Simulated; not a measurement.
PbF2:
```cif
data_F8Pb4
_chemical_formula_sum 'Pb4 F8'
_space_group_name_H-M_alt 'Fm-3m'
_space_group_IT_number 225
_space_group_name_Hall '-F 4 2 3'
_cell_length_a 5.96235
_cell_length_b 5.96235
_cell_length_c 5.96235
_cell_angle_alpha 90.000
_cell_angle_beta 90.000
_cell_angle_gamma 90.000
loop_
_atom_site_label
_atom_site_type_symbol
_atom_site_symmetry_multiplicity
_atom_site_Wyckoff_symbol
_atom_site_fract_x
_atom_site_fract_y
_atom_site_fract_z
_atom_site_occupancy
Pb1 Pb 4 a 0.00000 0.00000 0.00000 1
F1 F 8 c 0.25000 0.25000 0.25000 1
```
(The calculation used a cell of 3 atoms; values per cell refer to that cell.)

Relaxed with PBE+D3(BJ).

Q: Decompose the optical modes at the zone centre into irreducible representations, and say which are infrared and Raman allowed.

A: Point group m-3m: Γ_opt = T1u + T2g. Infrared: T1u. Raman: T2g.

Q: Assign frequencies (DFPT, plane-wave PAW PBE+D3(BJ); without the LO–TO term).

A: T1u 106, T2g 244 cm⁻¹.

Symmetry was held in the PBE+D3(BJ) relaxation; phonons on a q-mesh show no instability. Scalar-relativistic: spin–orbit coupling is off unless named, which matters more the heavier the elements.

Potentials: the later of the program's two PAW sets.
